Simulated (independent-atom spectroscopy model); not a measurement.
Model calculation of the angle-resolved photoelectron peak ratio of a uniform film on a substrate, with effective attenuation lengths from TPP-2M inelastic mean free paths (nominal band gaps) corrected for elastic scattering by the single-scattering albedo, Dirac-Hartree-Slater cross sections, magic-angle geometry in the dipole approximation. Angles are from the surface normal. Film WSe₂ (8.76 g/cm³) on InP (4.81 g/cm³), photon energy 1486.7 eV, peaks W 4d5/2 (film) and In 3d5/2 (substrate).

Attenuation lengths: 1.75 nm for the film peak in the film, 1.52 nm for the substrate peak in the film and 1.98 nm in the substrate.

Task: The model is R = R∞·[1 − exp(−d/(L_f cos θ))]/exp(−d/(L_s cos θ)), with L_f and L_s the lengths of the film and substrate peaks in the film, and R∞ = 0.5062 the ratio of the two bulk signals. How thick is the film?

```tsv
emission angle (°)	film/substrate ratio
0	0.192
10	0.195
20	0.207
30	0.229
40	0.267
45	0.296
50	0.336
55	0.392
```

Result: d = 0.54 nm. At normal emission 1 − exp(−d/L_f) = 0.265 and exp(−d/L_s) = 0.700, which gives R ≈ 0.192.
